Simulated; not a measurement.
**Be₃Rh under strains and displacements**

Method: DFT PBEsol, scalar-relativistic, plane waves, PAW.

Plane waves to 420 eV, a k mesh through Γ of 8×8×8 on the computed 8-atom cell and Gaussian smearing (0.10 eV); no spin polarisation.

Reference cell:

```xyz
8
Lattice="4.8089 0.0000 0.0000 -2.4044 4.1646 0.0000 0.0000 0.0000 3.7434" Properties=species:S:1:pos:R:3 pbc="T T T"
Be    0.0000    1.3340    0.9358
Be    1.2491    3.4976    0.9358
Be   -1.2491    3.4976    0.9358
Be    2.4044    2.8306    2.8075
Be    1.1553    0.6670    2.8075
Be    3.6536    0.6670    2.8075
Rh    0.0000    2.7764    2.8075
Rh    2.4044    1.3882    0.9358
```

Each variant moves atoms of this cell by the vectors given, if any (Å), and then applies a symmetric strain (tensor components, Cartesian axes). The reference cell isn't relaxed at this level. Energies are per atom at zero smearing, counted from the lowest variant. Pressure is positive in compression.

1. strain (xx yy zz yz xz xy, %) -3.64 -0.17 -1.11 0.81 0.53 1.68; moves: Be1 (-0.010, -0.032, -0.076); Be2 (-0.036, -0.049, 0.116); Be3 (-0.005, -0.012, -0.012); Be4 (-0.007, 0.120, 0.042); Be5 (0.071, 0.060, -0.029); Be6 (-0.083, -0.018, -0.070); Rh7 (-0.011, 0.014, 0.057); Rh8 (0.080, -0.084, -0.028)
2. strain (xx yy zz yz xz xy, %) -1.98 1.99 -0.04 0.17 1.32 -0.53; moves: Be1 (-0.004, -0.027, 0.000); Be2 (0.000, 0.048, -0.005); Be3 (-0.038, 0.015, -0.048); Be4 (-0.024, -0.043, -0.046); Be5 (0.015, -0.049, 0.080); Be6 (0.019, 0.039, -0.047); Rh7 (0.007, 0.027, 0.017); Rh8 (0.025, -0.009, 0.048)
3. strain (xx yy zz yz xz xy, %) 3.97 3.60 3.55 0.41 0.06 -1.00; moves: Be1 (-0.038, 0.064, 0.216); Be2 (-0.069, -0.098, 0.133); Be3 (0.251, 0.197, 0.079); Be4 (0.013, -0.046, -0.081); Be5 (-0.263, 0.112, -0.251); Be6 (0.194, -0.117, -0.118); Rh7 (-0.172, -0.065, 0.162); Rh8 (0.084, -0.048, -0.140)
4. strain (xx yy zz yz xz xy, %) 8.41 4.89 0.65 0.00 0.00 -3.04; moves: Be1 (0.161, -0.167, 0.000); Be2 (0.225, -0.056, 0.000); Be3 (-0.019, 0.011, 0.000); Be4 (0.002, 0.145, 0.000); Be5 (-0.125, -0.074, 0.000); Be6 (-0.050, 0.029, 0.000); Rh7 (-0.118, 0.068, 0.000); Rh8 (-0.077, 0.044, 0.000)
5. strain (xx yy zz yz xz xy, %) 2.61 0.12 10.37 0.00 0.00 2.15; moves: Be1 (-0.180, -0.266, 0.000); Be2 (-0.087, 0.168, 0.000); Be3 (-0.179, -0.209, 0.000); Be4 (0.271, 0.050, 0.000); Be5 (-0.102, 0.159, 0.000); Be6 (0.321, 0.023, 0.000); Rh7 (-0.180, -0.054, 0.000); Rh8 (0.136, 0.129, 0.000)

```
result  ΔE (meV/atom) P (GPa) largest force (eV/Å)
     A            0.0    -1.83                  0.77
     B          179.2   -18.14                  1.43
     C          225.4   -11.25                  3.91
     D           40.4     9.41                  2.46
     E          412.2    -5.41                  3.09
```

Which variant gave which result?

A is 2, B is 4, C is 3, D is 1, E is 5.

Timing: 5 timed runs behind this (PBEsol single point; inputs of 8 atoms) took 25 to 71 s of wall time each (median 58 s), on one thread (processor not recorded). Launch command: `dft run input.yaml --threads 1 --pin off --max-ram 2560MiB --backend cpu --events-out ev --progress --plain --runs-dir out`. The program was a development build.
